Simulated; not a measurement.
**CsCl-type PaIn**

Level of theory: DFT, PBEsol, scalar-relativistic, collinear spin; plane waves to 420 eV with PAW datasets, Γ-centred 8×8×8 mesh, 0.05 eV Gaussian smearing; PAW files: the program's generated set soft_2.

```cif
data_structure
_symmetry_space_group_name_H-M 'Pm-3m'
_symmetry_Int_Tables_number 221
_cell_length_a 3.6884
_cell_length_b 3.6884
_cell_length_c 3.6884
_cell_angle_alpha 90.000
_cell_angle_beta 90.000
_cell_angle_gamma 90.000
_cell_volume 50.18
loop_
_atom_site_label
_atom_site_type_symbol
_atom_site_symmetry_multiplicity
_atom_site_Wyckoff_symbol
_atom_site_fract_x
_atom_site_fract_y
_atom_site_fract_z
_atom_site_occupancy
Pa1 Pa 1 a 0.00000 0.00000 0.00000 1
In1 In 1 b 0.50000 0.50000 0.50000 1
```

The cell came from substitution into a structure type; no database entry of this phase was matched, which doesn't show that none exists.

Magnetic state: ferromagnetic, site spin moments Pa 0.17 μB.

Problem. Which orbitals carry the states at the Fermi level, and how many states are there?

Solution. Within 0.1 eV of it: Pa 5f 64 %, Pa 6d 27 % (shares among the projected shells; no valence p shell of Pa is among them). The Fermi level sits on a steep edge: the density of states is 4.3, 4.6 and 7.3 states/eV per cell at −0.1, 0 and +0.1 eV.

Density of states (tetrahedra, averaged over 0.5 eV; states/eV per cell of 2 atoms; energy in eV from the Fermi level; projections on Löwdin-orthogonalised atomic orbitals, summed over sites):

```csv
E,total,Pa 5f up,Pa 5f down,Pa 6d up,Pa 6d down,In 5p
-6.60,0.3,0.0,0.0,0.0,0.0,0.0
-6.10,0.5,0.0,0.0,0.1,0.0,0.1
-5.60,2.0,0.0,0.0,0.4,0.4,0.1
-5.10,0.7,0.0,0.0,0.1,0.1,0.0
-4.60,0.1,0.0,0.0,0.0,0.0,0.0
-4.10,0.1,0.0,0.0,0.0,0.0,0.0
-3.60,0.2,0.0,0.0,0.0,0.0,0.1
-3.10,0.7,0.0,0.0,0.2,0.1,0.2
-2.60,1.7,0.1,0.1,0.4,0.4,0.5
-2.10,1.5,0.1,0.1,0.3,0.3,0.5
-1.60,1.1,0.1,0.1,0.2,0.2,0.3
-1.10,2.1,0.3,0.2,0.6,0.5,0.5
-0.60,1.7,0.3,0.3,0.3,0.4,0.3
-0.10,4.8,1.7,1.1,0.8,0.7,0.4
0.40,11.4,4.8,5.0,0.4,0.6,0.4
0.90,9.5,4.5,4.3,0.3,0.3,0.2
1.40,3.4,1.0,1.4,0.3,0.3,0.3
1.90,2.8,0.5,0.6,0.6,0.6,0.3
2.40,1.7,0.2,0.2,0.4,0.4,0.2
2.90,1.9,0.1,0.1,0.7,0.6,0.2
3.40,1.8,0.1,0.1,0.6,0.6,0.2
3.90,0.9,0.0,0.0,0.3,0.3,0.1
```

 Scalar-relativistic only: spin–orbit splittings of the heavy atoms' levels are missing. The program flagged that the electronic state may be a saddle point and not a minimum. Site moments are of spin, integrated over atomic spheres.

Time and hardware: the PBEsol single point behind this (2 atoms in its input) took 22 s (wall time) on 4 threads (processor not recorded). The program was a development build.
